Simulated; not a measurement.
Formation energies at 0 K from the unnamed program at the r²SCAN level (PAW), against the elements in the same set-up, with no fitted corrections:

| phase | ΔH_f (eV/atom) |
|---|---|
| ScIn3, Cu3Au type | -0.408 |
| Sc3In, P6_3/mmc (Sc on 6h, In on 2c) | -0.363 |
| ScIn2, Cmmm (Sc on 4j, In on 4i, In on 2c, In on 2a) | -0.480 |

Is ScIn, L1₀ or tetragonal B2 stable against these phases and the elements? Estimate its formation energy too.

Its ΔH_f is -0.575 eV/atom. The lowest competing mixture is 0.60 ScIn2 + 0.40 Sc3In (fractions of atoms) at -0.433 eV/atom, so it lies 142 meV/atom below it and is stable within this set. The full set behind this holds at least three quarters of the ordered compounds of these elements in the selection from the Crystallography Open Database that was checked; others could change the result.

Spin orders computed, not proven ground states: ScIn, L1₀ or tetragonal B2 antiferromagnetic. Standing as an ambient phase not checked: ScIn, L1₀ or tetragonal B2; ScIn3, Cu3Au type; Sc3In, P6_3/mmc (Sc on 6h, In on 2c); ScIn2, Cmmm (Sc on 4j, In on 4i, In on 2c, In on 2a). Perhaps ordered models of mixed-site phases: ScIn2, Cmmm (Sc on 4j, In on 4i, In on 2c, In on 2a). All cells were relaxed under the symmetry of their starts (and spin orders); stability against distortions was not tested throughout. Cells of antiferromagnets are given as chemical subcells. Rows with no word on spin ran without spin polarisation. That includes Sc3In, in reality a weak itinerant ferromagnet, so its energy may be somewhat too high here and the margin of ScIn somewhat too large. Scalar-relativistic: spin–orbit coupling is off unless named, which matters more the heavier the elements.

Potentials: the later of the program's two PAW sets.

Formation energies count from the lowest solids of the elements computed at the same level, not from gases.
